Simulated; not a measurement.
TiO$_{2}$ (anatase), relaxed and computed with several functionals (plane waves, PAW).

```tsv
functional	a (Å)	c (Å)	V (Å³/atom)	gap (eV)
LDA	3.739	9.455	11.02	2.08
r²SCAN	…	…	…	…
PBEsol	3.770	9.552	11.31	2.11
PBE	3.799	9.698	11.66	2.12
HSE06	3.761	9.586	11.30	3.71
```

Question: Some entries are withheld; supply them.

Answer: 
- r²SCAN, a (Å): 3.778
- r²SCAN, c (Å): 9.583
- r²SCAN, V (Å³/atom): 11.40
- r²SCAN, gap (eV): 2.53

All cells were relaxed under the symmetry of their starts (and spin orders); stability against distortions was not tested throughout. Rows with no word on spin ran without spin polarisation.

Potentials: the later of the program's two PAW sets.

The program is a plane-wave DFT code.
